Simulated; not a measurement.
Input:

Input:
```yaml
crystal:
  lattice:
    - [4.5037557032, 0.0, 0.0]
    - [0.0, 4.5037557032, 0.0]
    - [0.0, 0.0, 4.5037557032]
  atoms:
    - { symbol: Cs, position: [0.0, 0.0, 0.0] }
    - { symbol: I, position: [0.5, 0.5, 0.5] }
kpoints:
  mp_grid: { grid: [6, 6, 6] }
basis: { xc_grid: 2 }
hamiltonian:
  xc: pbesol
  pseudopotentials: { kind: paw }
scf:
  occupations: { method: gaussian, width: 0.01 }
relax:
  f_tol: 0.002
  max_steps: 60
  cell: { stress_tol: 0.004 }
output: { eigenvalues: true }
```

Output (shortened):

```
Pseudopotential: Cs, paw, valence charge 9
Pseudopotential: I, paw, valence charge 17
Functional definition: PBEsol
Crystal: 2 atoms, lattice volume = 91.353 Å³
Basis set: ecut = 420 eV, 1791 PW (Γ), exchange–correlation on 64×64×64 points (8 copies of the dense FFT grid, shifted against one another)
Bands: 17, of which v1, the nominal top of the filled ones, is band 13 counted from 1 (12 counted from 0)
Symmetry: 48 space group operations
Space group: Pm-3m (ITA 221), of the structure as read, at distance tolerance 4.5e-5 Å
k-points: 20 of 216
SCF iter   1: F=—  HF=-13021.172281 eV  |F-HF|=—  |Δ(HF+E_count)|=         —  Δρ=1.68e-3  dr2=3.27e-3  ethr=1.77e-3  ⟨swp⟩=8.8  Hψ=2054  notcnv=0
preconditioner: auto → Resta (q_TF=auto, 2.213 Å⁻¹)
SCF iter   2: F=—  HF=-13021.172339 eV  |F-HF|=—  |Δ(HF+E_count)|=   5.84e-5  Δρ=8.97e-4  dr2=7.96e-4  ethr=1.26e-5  ⟨swp⟩=3.3  Hψ=815  notcnv=0
SCF iter   3: F=—  HF=-13021.172771 eV  |F-HF|=—  |Δ(HF+E_count)|=   4.32e-4  Δρ=2.20e-4  dr2=5.03e-5  ethr=3.06e-6  ⟨swp⟩=2.1  Hψ=550  notcnv=0
SCF iter   4: F=—  HF=-13021.172831 eV  |F-HF|=—  |Δ(HF+E_count)|=   5.96e-5  Δρ=2.60e-5  dr2=4.76e-7  ethr=1.93e-7  ⟨swp⟩=2.0  Hψ=539  notcnv=0
iter 5 did not close the SCF: its close was put off for the readings that it lacked (scf_convergence_deferred on its scf_iter line)
SCF iter   5: F=-13021.172832 eV  HF=-13021.172832 eV  |F-HF|=3.71e-8  |Δ(HF+E_count)|=   1.29e-6  Δρ=5.18e-6  dr2=2.33e-8  ethr=1.83e-9  ⟨swp⟩=2.1  Hψ=503  notcnv=0
SCF iter   6: F=-13021.172832 eV  HF=-13021.172832 eV  |F-HF|=1.44e-9  |Δ(HF+E_count)|=   4.61e-8  Δρ=1.07e-6  dr2=1.03e-9  ethr=8.95e-11  ⟨swp⟩=4.0  Hψ=1541  notcnv=0
SCF 1 converged in 6 iterations: F = -13021.172832 eV  dr2 = 1.03e-9
relax step   1: F+E_penalty+E_count = -13021.17283226 eV  Δ(F+E_penalty+E_count) = +0.000e0 eV  max|allowed force component| = 0.0 eV/Å  Δτ_max = 0.0000 Å  P = +0.029 GPa  Ω = 91.353 Å³  (6 SCF iters, dr2 threshold 1.00e-7 eV, accepted)
Crystal: 2 atoms, lattice volume = 91.427 Å³
iter 1 solved again at ethr=4.38e-9 eV; its pass at ethr=3.10e-3 eV (dr2=1.14e-6 eV) is discarded
SCF iter   1: F=—  HF=-13021.172835 eV  |F-HF|=—  |Δ(HF+E_count)|=         —  Δρ=2.18e-5  dr2=1.26e-6  ethr=4.38e-9  ⟨swp⟩=2.7  Hψ=2300  notcnv=0
preconditioner: auto → Resta (q_TF=auto, 2.212 Å⁻¹)
SCF iter   2: F=—  HF=-13021.172839 eV  |F-HF|=—  |Δ(HF+E_count)|=   3.58e-6  Δρ=8.93e-6  dr2=2.14e-7  ethr=4.38e-9  ⟨swp⟩=2.0  Hψ=400  notcnv=0
SCF iter   3: F=—  HF=-13021.172839 eV  |F-HF|=—  |Δ(HF+E_count)|=   7.90e-8  Δρ=2.65e-6  dr2=8.72e-9  ethr=8.25e-10  ⟨swp⟩=2.4  Hψ=458  notcnv=0
SCF iter   4: F=-13021.172839 eV  HF=-13021.172839 eV  |F-HF|=3.82e-11  |Δ(HF+E_count)|=  2.62e-10  Δρ=7.10e-7  dr2=6.47e-10  ethr=7.95e-12  ⟨swp⟩=5.7  Hψ=1397  notcnv=0
SCF 2 converged in 4 iterations: F = -13021.172839 eV  dr2 = 6.47e-10
relax step   2: F+E_penalty+E_count = -13021.17283878 eV  Δ(F+E_penalty+E_count) = -6.523e-6 eV  max|allowed force component| = 0.0 eV/Å  Δτ_max = 0.0000 Å  P = +0.018 GPa  Ω = 91.427 Å³  energy of the carried Pulay correction = -4.241e-6 eV  (4 SCF iters, …
Crystal: 2 atoms, lattice volume = 91.557 Å³
iter 1 solved again at ethr=1.45e-8 eV; its pass at ethr=3.10e-3 eV (dr2=3.78e-6 eV) is discarded
SCF iter   1: F=—  HF=-13021.172838 eV  |F-HF|=—  |Δ(HF+E_count)|=         —  Δρ=3.87e-5  dr2=4.08e-6  ethr=1.45e-8  ⟨swp⟩=2.7  Hψ=2300  notcnv=0
preconditioner: auto → Resta (q_TF=auto, 2.212 Å⁻¹)
SCF iter   2: F=—  HF=-13021.172839 eV  |F-HF|=—  |Δ(HF+E_count)|=   5.10e-7  Δρ=1.57e-5  dr2=6.91e-7  ethr=1.45e-8  ⟨swp⟩=2.0  Hψ=400  notcnv=0
SCF iter   3: F=—  HF=-13021.172839 eV  |F-HF|=—  |Δ(HF+E_count)|=   9.81e-8  Δρ=4.85e-6  dr2=3.06e-8  ethr=2.66e-9  ⟨swp⟩=2.3  Hψ=443  notcnv=0
SCF iter   4: F=—  HF=-13021.172839 eV  |F-HF|=—  |Δ(HF+E_count)|=  1.13e-10  Δρ=1.29e-6  dr2=2.18e-9  ethr=1.18e-10  ⟨swp⟩=2.1  Hψ=483  notcnv=0
SCF iter   5: F=-13021.172839 eV  HF=-13021.172839 eV  |F-HF|=6.73e-11  |Δ(HF+E_count)|=  2.26e-10  Δρ=1.96e-7  dr2=3.19e-11  ethr=3.26e-12  ⟨swp⟩=5.2  Hψ=1368  notcnv=0
SCF 3 converged in 5 iterations: F = -13021.172839 eV  dr2 = 3.19e-11
relax step   3: F+E_penalty+E_count = -13021.17283875 eV  Δ(F+E_penalty+E_count) = +2.970e-8 eV  max|allowed force component| = 0.0 eV/Å  Δτ_max = 0.0000 Å  P = +0.000 GPa  Ω = 91.557 Å³  energy of the carried Pulay correction = -1.179e-5 eV  (5 SCF iters, …
Crystal: 2 atoms, lattice volume = 91.557 Å³
iter 1 solved again at ethr=1.66e-6 eV; its pass at ethr=3.10e-3 eV (dr2=4.33e-4 eV) is discarded
SCF iter   1: F=—  HF=-13021.172848 eV  |F-HF|=—  |Δ(HF+E_count)|=         —  Δρ=3.22e-6  dr2=8.67e-9  ethr=1.66e-6  ⟨swp⟩=3.0  Hψ=2850  notcnv=0
preconditioner: auto → Resta (q_TF=auto, 2.212 Å⁻¹)
SCF iter   2: F=—  HF=-13021.172855 eV  |F-HF|=—  |Δ(HF+E_count)|=   6.97e-6  Δρ=1.70e-6  dr2=2.52e-9  ethr=3.34e-11  ⟨swp⟩=4.1  Hψ=882  notcnv=0
SCF iter   3: F=—  HF=-13021.172855 eV  |F-HF|=—  |Δ(HF+E_count)|=  5.75e-10  Δρ=1.11e-6  dr2=1.04e-9  ethr=9.67e-12  ⟨swp⟩=1.0  Hψ=340  notcnv=0
SCF iter   4: F=—  HF=-13021.172855 eV  |F-HF|=—  |Δ(HF+E_count)|=  2.93e-10  Δρ=1.78e-7  dr2=2.42e-11  ethr=3.99e-12  ⟨swp⟩=2.0  Hψ=461  notcnv=0
SCF iter   5: F=—  HF=-13021.172855 eV  |F-HF|=—  |Δ(HF+E_count)|=  5.46e-12  Δρ=1.00e-7  dr2=9.84e-12  ethr=9.31e-14 (applied; sched 1.00e-12)  ⟨swp⟩=2.2  Hψ=473  notcnv=0
SCF iter   6: F=—  HF=-13021.172855 eV  |F-HF|=—  |Δ(HF+E_count)|=  1.82e-12  Δρ=4.10e-8  dr2=1.72e-12  ethr=3.78e-14 (applied; sched 1.00e-12)  ⟨swp⟩=2.0  Hψ=404  notcnv=0
SCF iter   7: F=—  HF=-13021.172855 eV  |F-HF|=—  |Δ(HF+E_count)|=  1.82e-12  Δρ=2.70e-8  dr2=7.63e-13  ethr=6.61e-15 (applied; sched 1.00e-12)  ⟨swp⟩=1.8  Hψ=449  notcnv=0
SCF iter   8: F=-13021.172855 eV  HF=-13021.172855 eV  |F-HF|=1.82e-12  |Δ(HF+E_count)|=  1.82e-12  Δρ=2.09e-9  dr2=4.84e-15  ethr=1.00e-12  ⟨swp⟩=3.7  Hψ=1299  notcnv=0
SCF 4 converged in 8 iterations: F = -13021.172855 eV  dr2 = 4.84e-15
relax step   4: F+E_penalty+E_count = -13021.17285532 eV  Δ(F+E_penalty+E_count) = -1.657e-5 eV  max|allowed force component| = 0.0 eV/Å  Δτ_max = 0.0000 Å  P =  0.000 GPa  Ω = 91.557 Å³  stress off target by 2.95e-6 GPa  SCF on the basis re-selected at this …
basis re-selected at this cell: Δ(F+E_penalty+E_count) = -1.657e-5 eV, ΔP =  0.000 GPa vs the last step
the relaxation is at rest under the 48 symmetry operations that the run kept from its start: a minimum is not shown …
SCF converged after 8 iterations
Stability not checked: this state was not tested for a lower state beside it, because too few of the mixer's solves of this state at the end of the SCF gave a …
Free energy (F): -13021.172855 eV
Harris-Foulkes:  -13021.172855 eV  (|F-HF|=1.82e-12)
Internal energy: -13021.172855 eV  (E = F + TS)
E sigma→0 (E₀):  -13021.172855 eV
Fermi energy:    6.150961 eV
--- Per-component energies (eV) ---
  E_band       = -427.843750
  E_kinetic    = 332.272339
  E_local      = -2405.715793  (includes V_loc(G=0)·N_el)
  E_nonlocal   = -57.073420
  E_hartree    = 1199.085396
  E_xc         = -300.492923
  E_vxc        = -255.442459  (∫ρ·V_xc dr)
  E_paw        = -9720.812740  (= ΣΔE_a)
  E_vpaw       = -440.055224  (= ΣTr[D̂ρ^β])
  E_aug_tail   = 0.000014  (compensation charges beyond the density's cutoff)
  E_ewald      = -2068.992031
  E_core_change = 0.556302  (= ΣΔE_core)
  E_smearing   =  0.000000  (= −TS)
  E_closure    = 0.000000  (closes the sum)
  Σ components = -13021.172855   (vs F -13021.172855, Δ=0.00e0)
  [band-id]    e_kinetic+e_local+e_nonlocal+2·e_hartree+e_vxc+e_vpaw+e_augmentation_tail = -427.843751   (vs E_band -427.843750, Δ=-8.75e-7)
--- Forces (eV/Å), atoms counted from 1 ---
  atom   1  Cs     0.00000000     0.00000000     0.00000000
  atom   2  I      0.00000000     0.00000000     0.00000000
  max |Σ_I F_I| component: 0.0 eV/Å
--- Stress (GPa, compression-positive) ---
       -0.000003       0.000000       0.000000
        0.000000      -0.000003       0.000000
        0.000000       0.000000      -0.000003
  P = ⅓ Tr σ =  0.0000 GPa ( 0.000 kbar)
--- Band table (eV; the first three rows and the last of 20) ---
  k-point 0: bands = ["-38.6710", "-38.6710", "-38.6710", "-38.6694", "-38.6694", "-16.0690", "-6.5280", "-2.7445", "-2.7445", "-2.7445", "4.1492", "4.1492", "4.1492", "8.0736", "8.2611", "8.2611", "12.0810"]
  k-point 1: bands = ["-38.6710", "-38.6710", "-38.6710", "-38.6694", "-38.6694", "-16.0615", "-6.5321", "-2.7892", "-2.7254", "-2.7254", "3.6279", "4.1045", "4.1045", "8.4325", "8.6493", "8.9515", "11.9713"]
  k-point 2: bands = ["-38.6710", "-38.6710", "-38.6710", "-38.6694", "-38.6692", "-16.0464", "-6.5433", "-2.8627", "-2.6866", "-2.6866", "2.8565", "4.0121", "4.0121", "8.9096", "9.8646", "10.3505", "11.6080"]
  k-point 19: bands = ["-38.6711", "-38.6711", "-38.6711", "-38.6691", "-38.6691", "-15.9868", "-6.2212", "-3.0318", "-3.0318", "-3.0318", "2.8016", "2.8016", "2.8016", "11.4278", "11.4278", "11.4278", "12.2417"]
--- Relaxed structure (3 steps of the walk, 3 accepted, 1 SCFs on fresh bases) ---
  F+E_penalty+E_count = -13021.17285532 eV   max|allowed force component| = 0.0 eV/Å   (the final SCF, on the basis selected at the relaxed cell)
  cell:  # Å, volume = 91.5571 Å³
    - [4.507101085624752, 0.0, 0.0]
    - [0.0, 4.507101085624752, 0.0]
    - [0.0, 0.0, 4.507101085624752]
  atoms:
    - { symbol: Cs, position: [0.0, 0.0, 0.0] }
    - { symbol: I, position: [0.5, 0.5, 0.5] }
```

Cost: around 9 core-seconds (rough) on shared cores.

Symmetry was held in the PBEsol relaxation. Spin–orbit coupling is left out wherever it is not named.

Potentials: the later of the program's two PAW sets.

The program is a plane-wave DFT code.
